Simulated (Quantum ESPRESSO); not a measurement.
## Band energies of AlH3

```
AlH3
1.0
    2.20370     1.27231     3.90353
   -2.20370     1.27231     3.90353
    0.00000    -2.54461     3.90353
H Al
6 2
Direct
  0.38262   0.75000   0.11738
  0.61738   0.25000   0.88262
  0.11738   0.38262   0.75000
  0.88262   0.61738   0.25000
  0.75000   0.11738   0.38262
  0.25000   0.88262   0.61738
  0.50000   0.50000   0.50000
  0.00000   0.00000   0.00000
```

norm-conserving PBEsol (Quantum ESPRESSO, 72 Ry, without SOC); path ΓLB1,BZΓX,QFP1Z,LP; energies in eV from the valence-band maximum.

```csv
k (1/Å),point,band 2,band 3,band 4,band 5,band 6,band 7,band 8,band 9
0.00,Γ,-2.42,-1.73,-1.73,-0.07,-0.07,2.32,5.72,5.86
0.22,,-2.56,-2.20,-1.78,-0.28,-0.16,2.71,5.58,5.62
0.43,,-3.78,-2.17,-1.85,-0.75,-0.48,3.31,4.97,5.76
0.87,L,-6.48,-1.72,-1.72,-1.37,-1.37,3.87,3.87,7.54
1.09,,-6.33,-2.38,-2.38,-1.18,-1.18,4.63,4.63,7.38
1.54,B1,-5.64,-4.08,-4.08,-0.67,-0.67,5.79,5.79,8.42
1.54,B,-5.64,-4.08,-4.08,-0.67,-0.67,5.79,5.79,8.42
1.73,,-5.93,-3.72,-3.72,-0.55,-0.55,5.67,5.67,7.93
2.10,,-6.66,-2.00,-2.00,-0.78,-0.78,5.14,5.14,7.55
2.29,Z,-6.76,-1.25,-1.25,-1.25,-1.25,4.82,4.82,8.29
2.69,,-4.31,-1.66,-1.66,-0.51,-0.51,3.88,6.06,6.19
2.89,,-3.05,-1.72,-1.72,-0.19,-0.19,2.93,5.83,5.84
3.10,Γ,-2.42,-1.73,-1.73,-0.07,-0.07,2.32,5.72,5.86
3.45,,-2.97,-2.47,-1.88,-0.62,-0.36,3.12,5.32,5.65
3.62,,-3.90,-2.91,-1.59,-1.21,-0.69,3.76,5.20,6.04
3.97,,-5.45,-3.94,-2.40,-1.72,-0.47,5.39,5.88,7.60
4.15,X,-5.48,-4.33,-2.84,-2.16,-0.08,6.05,6.36,6.70
4.15,Q,-5.48,-4.33,-2.84,-2.16,-0.08,6.05,6.36,6.70
4.52,F,-4.69,-3.66,-3.23,-3.11,-0.10,5.45,7.56,7.82
4.52,P1,-5.50,-4.42,-2.83,-1.71,-0.08,5.06,6.75,6.96
4.85,,-6.44,-2.95,-2.24,-1.03,-0.32,5.41,5.76,6.74
5.01,,-6.68,-1.98,-1.78,-0.95,-0.73,5.05,5.09,7.46
5.17,Z,-6.76,-1.25,-1.25,-1.25,-1.25,4.82,4.82,8.29
5.17,L,-6.48,-1.72,-1.72,-1.37,-1.37,3.87,3.87,7.54
5.31,,-6.41,-2.27,-2.02,-1.43,-0.76,3.83,4.31,7.02
5.45,,-6.22,-3.15,-2.37,-1.32,-0.39,4.18,5.02,6.83
5.73,P,-5.50,-4.42,-2.83,-1.71,-0.08,5.06,6.75,6.96
```

The PBEsol gap is 2.32 eV; at least one edge lies off the plotted path, at a point of the SCF mesh. The smallest direct gap is 2.39 eV.

Geometry of the Materials Project entry, not relaxed at this level.
